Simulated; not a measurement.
Screening note. The pitch of a micro-beam scales with √(E/ρ), and the ratio of shear to bulk modulus hints at brittleness.

The reference row is TiN. A doubly clamped beam 10 μm long and 100 nm thick, first flexural mode, no residual stress.

Methods, by column: K, G: LDA, elastic tensor, Hill average; density, volume per atom: LDA, relaxed cell.

Runs started from generated or typed cells of the structure named: BAs; TiN. Whether these are the forms stable at ambient conditions was not checked: Be2B (Fm-3m, cF12). Spin–orbit coupling is left out unless named.

Definitions used: Pugh ratio k = G/K (over about 0.57 points to brittle, under it to ductile behaviour); E = 9KG/(3K + G); bar speed = √(E/ρ); f = 1.028 √(E/ρ) t/L², in MHz for km/s, nm and μm.

```csv
crystal,K (GPa),G (GPa),density (g/cm³),V (Å³/atom),k = G/K,E (GPa),bar speed (km/s),beam frequency (MHz)
Be2C (Fm-3m),217,250,2.57,6.48,…,…,…,…
BAs (zinc blende),147,134,5.37,13.25,…,…,…,…
"TiN (rock salt), reference",320,213,5.66,9.07,0.67,523.0,9.61,9.88
"Be2B (Fm-3m, cF12)",156,121,2.09,7.62,…,…,…,…
```

Question: What belongs in the gaps?

Answer: 
- Be2B (Fm-3m, cF12): k = 121/156 = 0.78; E = 9 × 156 × 121/(3 × 156 + 121) = 288.4 GPa; bar speed: √(288.4/2.09) = 11.75 km/s; f = 1.028 × 11.75 × 100/10² = 12.1 MHz.
- Be2C: k = 250/217 = 1.15; E = 9 × 217 × 250/(3 × 217 + 250) = 541.9 GPa; bar speed: √(541.9/2.57) = 14.52 km/s; f = 1.028 × 14.52 × 100/10² = 14.9 MHz.
- BAs: k = 134/147 = 0.91; E = 9 × 147 × 134/(3 × 147 + 134) = 308.3 GPa; bar speed: √(308.3/5.37) = 7.58 km/s; f = 1.028 × 7.58 × 100/10² = 7.79 MHz.

By beam frequency (highest first): Be2C (14.9 ± 0.65), Be2B (Fm-3m, cF12) (12.1 ± 0.55), TiN (9.88 ± 0.46), BAs (7.79 ± 0.35). The ± follows from allowances picked for this note (K 10 %, G 10 %, density 4 %), carried to first order and added in quadrature; ≈ joins neighbours closer than their two ± added in quadrature. On this figure 2 of 3 candidates do clearly better than the reference.

Polycrystal averages of solids that hold B, C, N, O or Si, with a universal anisotropy index under 0.8. Film stress and anchors shift real frequencies, and Pugh's ratio is a rule of thumb. Where several phases of a formula are at hand, those over 0.1 eV/atom above the lowest were not drawn (by r²SCAN where it compared them, else by the largest value; a layered or molecular lowest phase counts only with a dispersion term); other phases could lie lower still. Values belong to the structures named, which need not be the stable ones; other polymorphs differ. Rows were sampled with a lean to familiar crystals, related or not, whatever their agreement with measurement; tables with many equal figures were not kept. Limits of the draw: G over 60 GPa and over half of K, three elements at most and B, C, N, O or Si among them, no carbonates, anisotropy index under 0.8; for moduli and speeds, an anisotropy index under 2.5, no layered crystals; no unfamiliar magnets, and cubic perovskites only if shown or known to be stable. As a rule kept out of such tables: 4f compounds, open-shell compounds run without a Hubbard term, cells found unstable in the tests at hand, cells close to a higher symmetry, and runs set to a pressure or over 12 % in volume from the crystal's fullest run.
